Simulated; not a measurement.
A starting guess for Ga3Mo:

```xyz
4
Lattice="-1.8589 1.8589 4.1405 1.8589 -1.8589 4.1405 1.8589 1.8589 -4.1405" Properties=species:S:1:pos:R:3 pbc="T T T"
Ga     0.0000     0.0000     4.1405
Ga     0.0000     1.8589     2.0702
Ga     1.8589     0.0000     2.0702
Mo     0.0000     0.0000     0.0000
```

Problem. What pressure does DFT-PBEsol with PAW potentials find here?

Solution. 5.3 GPa.

Problem. Cell and atoms are relaxed under the start's symmetry. What changes?

Solution. The volume grows by 3.4 % and the energy changes by -8 meV/atom; space group I4/mmm. Structure at the end of this first relaxation, on a 12×12×12 k-mesh:
```xyz
4
Lattice="-1.8721 1.8721 4.2203 1.8721 -1.8721 4.2203 1.8721 1.8721 -4.2203" Properties=species:S:1:pos:R:3 pbc="T T T"
Ga     0.0000     0.0000     4.2203
Ga     0.0000     1.8721     2.1102
Ga     1.8721     0.0000     2.1102
Mo     0.0000     0.0000     0.0000
```

A made-up cell: these elements were put on the sites of a structure type; neither database checked (COD, Materials Project) lists it. Its standing as an ambient phase is unchecked. The cell was relaxed with PBEsol under the symmetry of its start; whether a distortion lowers the energy is not shown. The run is not spin-polarised.

Potentials: the earlier of the program's two PAW sets. The files were generated under PBE; for other functionals the program regenerates the frozen cores, and for LDA and PBEsol the local potential too.
